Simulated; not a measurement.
SrCu₂As₂ in space group I4/mmm (No. 139; Sr on 2a, Cu on 4d, As on 4e) at seven volumes, PBE (plane waves, PAW), shape and atoms relaxed at each. One row is withheld.

```csv
V (Å³/atom),P (GPa)
17.688,7.84
18.272,?
18.855,2.17
19.438,0.00
20.021,-1.80
20.604,-3.27
21.187,-4.49
```

Fit the shown pressures and predict the withheld one.

P = (3/2)B₀(x^(7/2) − x^(5/2))[1 + (3/4)(B′ − 4)(x − 1)] with x = (V₀/V)^(2/3). Least squares on the six rows gives V₀ = 19.439 Å³/atom, B₀ = 65.2 GPa, B′ = 5.14. At V = 18.272, x = 1.0421 and P = 4.73 GPa. The run itself gave 4.76 GPa.

The workflow started from a Materials Project entry (that database holds measured and hypothetical structures alike); the Crystallography Open Database copy checked does not list it. Whether it is the stable phase at ambient conditions was not checked. The PBE relaxation kept the symmetry of its start; of distortions, only those at the zone centre were tested, and some modes there are weakly imaginary. No spin polarisation was allowed.

Potentials: the later of the program's two PAW sets.
